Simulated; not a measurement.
Cu₃N (ReO3 type, space group Pm-3m)

```xyz
8
Lattice="7.6537 0.0000 0.0000 3.8269 3.8269 0.0000 3.8269 0.0000 3.8269" Properties=species:S:1:pos:R:3 pbc="T T T"
N      0.0000     0.0000     0.0000
N      3.8269     0.0000     0.0000
Cu     1.9134     0.0000     0.0000
Cu     5.7403     0.0000     0.0000
Cu     7.6537     0.0000     1.9134
Cu     3.8269     0.0000     1.9134
Cu     7.6537     1.9134     0.0000
Cu     3.8269     1.9134     0.0000
```

The atoms are displaced by Q × the pattern below (from a DFPT mode at R = (0.5, 0.5, 0.5), largest move 1; Q in Å), at fixed cell. (q is in reciprocal vectors of the primitive cell; the cell shown is doubled to hold the pattern.)

```json
[
 {"atom": "Cu3", "x": "1.000", "y": "0.000", "z": "0.000"},
 {"atom": "Cu4", "x": "-1.000", "y": "0.000", "z": "0.000"},
 {"atom": "Cu5", "x": "0.000", "y": "0.000", "z": "1.000"},
 {"atom": "Cu6", "x": "0.000", "y": "0.000", "z": "-1.000"},
 {"atom": "Cu7", "x": "0.000", "y": "1.000", "z": "0.000"},
 {"atom": "Cu8", "x": "0.000", "y": "-1.000", "z": "0.000"}
]
```

Atoms not listed stay in place.

Calculation: PBE (plane waves to 420 eV, PAW, scalar-relativistic). k mesh 9×9×9 (Γ-centred), Fermi-Dirac smearing 0.05 eV. Energies are smeared free energies. Cu3N is run without spin polarisation. Cu3N was relaxed with its symmetry unable to fall. ΔE is measured from the undisplaced structure.

The scan covers Q from -0.280 to 0.280 Å in 13 points.

Question: Which space group does the distorted structure have?

Answer: Fm-3m (No. 225), lowered from Pm-3m.

Question: What is the energy change at Q = 0.280 Å?

Answer: 7613 meV/cell.

Question: What harmonic wavenumber does the curvature at Q = 0 give?

Answer: 337 cm⁻¹.

(For displaced atoms, the force is minus the slope of the energy, and its curvature is a force constant, which sets phonon frequencies.)
